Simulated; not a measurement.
W2CF2:
```
CELL_PARAMETERS angstrom
      2.97925     0.00000     0.00000
     -1.48962     2.58010     0.00000
      0.00000     0.00000    37.00000
ATOMIC_POSITIONS crystal
  F  0.00000 0.00000 0.42549
  W  0.66667 0.33333 0.46733
  C  0.00000 0.00000 0.50000
  W  0.33333 0.66667 0.53267
  F  0.00000 0.00000 0.57451
```
The layer is periodic in x and y and isolated along z.

Relaxed with PBE. Special points in fractions of this cell's reciprocal vectors: Γ (0.000, 0.000, 0.000); M (0.500, 0.000, 0.000); K (0.333, 0.333, 0.000).

List the band energies nearest the Fermi level at these points for the unnamed program at the PBE level (PAW).

In eV from the Fermi level; about four levels below and three above (degenerate sets whole), none deeper than 8.9 eV; points with the same levels are listed once.

| k | below | above |
|---|---|---|
| Γ | -1.45 -1.45 -0.16 -0.16 | 1.21 1.39 1.39 |
| M | -6.22 -5.39 -4.99 -4.28 | 0.42 1.41 1.61 |
| K | -6.20 -6.20 -5.25 -1.91 -1.91 | 0.17 1.11 1.11 |

Space group P-3m1 (M2XT2 MXene (hcp sites)-type). The layer was typed in or built on a layer type; whether it exists free-standing was not checked. The cell was relaxed with PBE under the symmetry of its start. At this level the layer in this cell is dynamically unstable (a degenerate pair of imaginary phonons at Γ). The run is not spin-polarised. No Hubbard U is applied. Scalar-relativistic: spin–orbit coupling is off unless named, which matters more the heavier the elements.

Potentials: the later of the program's two PAW sets.
